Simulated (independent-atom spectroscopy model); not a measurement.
Simulated ion backscattering from a thin film (Rutherford cross sections with L'Ecuyer screening, mean atomic weights, no energy loss or resonances); ideal resolution, and atoms about as light as the ion give no peak. Conditions: 0.2 MeV ¹H ions, scattering angle 150°.

**Question.** Which composition gives this spectrum?

```csv
energy (keV),relative intensity
115.9,1.4
158.1,41.3
177.1,36.3
186.8,100.0
```

In this model the signal per atom, relative to the largest, is 0.0141 for the peak at 115.9, 0.103 for the peak at 158.1, 0.363 for the peak at 177.1, 1.00 for the peak at 186.8.

A. Li₃Mn₃P₄O₁₆
B. Li₃MnP₂O₈
C. LiMn₃P₄O₁₆
D. LiMnPO₄

**Answer.** D. Assignments: 115.9 Li, 158.1 O, 177.1 P, 186.8 Mn. Intensity over signal per atom gives Li 1.4/0.0141 ≈ 100, O 41.3/0.103 ≈ 400, P 36.3/0.363 ≈ 100, Mn 100.0/1.00 ≈ 100, in the ratio 1 : 4 : 1 : 1.
